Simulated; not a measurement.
KTaF6 in space group P4_2/mcm (No. 132; K on 2b, Ta on 2c, F on 4i, F on 8o) at seven volumes, the unnamed program at the LDA level (PAW), shape and atoms relaxed at each. One pressure is withheld.

```tsv
V (Å³/atom)	P (GPa)	gap on the k-mesh (eV)
14.000	3.94	6.51
14.461	2.31	6.51
14.923	1.01	6.51
15.384	0.00	6.51
15.846	-0.80	6.51
16.307	-1.42	6.51
16.769	?	6.52
```

Q: Fit the shown pressures and predict the withheld one.

A: P = (3/2)B₀(x^(7/2) − x^(5/2))[1 + (3/4)(B′ − 4)(x − 1)] with x = (V₀/V)^(2/3). Least squares on the six rows gives V₀ = 15.382 Å³/atom, B₀ = 30.0 GPa, B′ = 7.16. At V = 16.769, x = 0.9441 and P = -1.89 GPa. The run itself gave -1.87 GPa.

The workflow started from a Materials Project entry (that database holds measured and hypothetical structures alike); the Crystallography Open Database copy checked does not list it. Whether it is the stable phase at ambient conditions was not checked. Symmetry was held in the LDA relaxation; phonons on a q-mesh show weakly imaginary modes. The run is not spin-polarised. Scalar-relativistic: spin–orbit coupling is off unless named, which matters more the heavier the elements.

Potentials: the later of the program's two PAW sets.
